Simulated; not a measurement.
Hf2CF2:
```
CELL_PARAMETERS angstrom
      3.25067     0.00000     0.00000
     -1.62533     2.81516     0.00000
      0.00000     0.00000    36.00000
ATOMIC_POSITIONS crystal
  F  0.33333 0.66667 0.42977
  Hf 0.66667 0.33333 0.46678
  C  0.00000 0.00000 0.50000
  Hf 0.33333 0.66667 0.53322
  F  0.66667 0.33333 0.57023
```
Free-standing layer in the xy plane with vacuum along z and no interaction between images.

In-plane strain on the r²SCAN+D4-relaxed layer, atoms relaxed; DFT-r²SCAN+D4 with PAW potentials. Strained cells keep their symmetry and size, so buckling under compression is not allowed; words on stability below refer to the unstrained layer.

```tsv
strain x / y (%)	ΔE (meV/atom)	tension xx (N/m)	tension yy (N/m)	thickness (Å)	work function (eV)
-4 / -4	46.7	-9.89	-9.89	5.26	3.73
-2 / -2	___	___	___	___	___
-1 / 0	___	___	___	___	___
0 / 0	0.0	0.00	0.00	5.06	3.45
1 / 0	1.1	1.92	0.55	5.04	3.44
2 / 2	11.3	4.77	4.77	4.98	3.41
4 / 4	43.7	8.89	8.89	4.91	3.40
```

Problem. What belongs in the gaps?

Solution. 
- -1 / 0, ΔE (meV/atom): 1.1
- -1 / 0, tension xx (N/m): -1.96
- -1 / 0, tension yy (N/m): -0.61
- -1 / 0, thickness (Å): 5.08
- -1 / 0, work function (eV): 3.47
- -2 / -2, ΔE (meV/atom): 11.7
- -2 / -2, tension xx (N/m): -5.30
- -2 / -2, tension yy (N/m): -5.30
- -2 / -2, thickness (Å): 5.14
- -2 / -2, work function (eV): 3.52

Space group P-3m1 (M2XT2 MXene (fcc sites)-type). The layer was typed in or built on a layer type; whether it exists free-standing was not checked. The cell was relaxed with r²SCAN+D4 under the symmetry of its start; its stability against distortions is not shown here. The run is not spin-polarised. Scalar-relativistic: spin–orbit coupling is off unless named, which matters more the heavier the elements.

Potentials: the later of the program's two PAW sets.
